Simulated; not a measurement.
HgS:
Space group P3₂21 (No. 154); a = b = 4.1617 Å, c = 9.5032 Å, α = β = 90.00°, γ = 120.00°

```tsv
atom	site	symmetry	x	y	z
Hg	3a	.2.	0.2865	0.2865	0.0000
S	3b	.2.	0.5013	0.5013	0.5000
```

Relaxed with PBE+D3(BJ).

Q: Decompose the optical modes at the zone centre into irreducible representations, and say which are infrared and Raman allowed.

A: Point group 32: Γ_opt = 2A1 + 3A2 + 5E. Infrared: A2, E. Raman: A1, E.

Q: Assign frequencies (DFPT, PBE+D3(BJ) (plane waves, PAW); without the LO–TO term).

A: A2 34, A1 43, E 43, E 84, A2 106, E 106, A1 244, E 268, E 323, A2 324 cm⁻¹.

Space group P3_221. The PBE+D3(BJ) relaxation kept the symmetry of its start; of distortions, only those at the zone centre were tested. Spin–orbit coupling is left out wherever it is not named.

Potentials: the later of the program's two PAW sets.
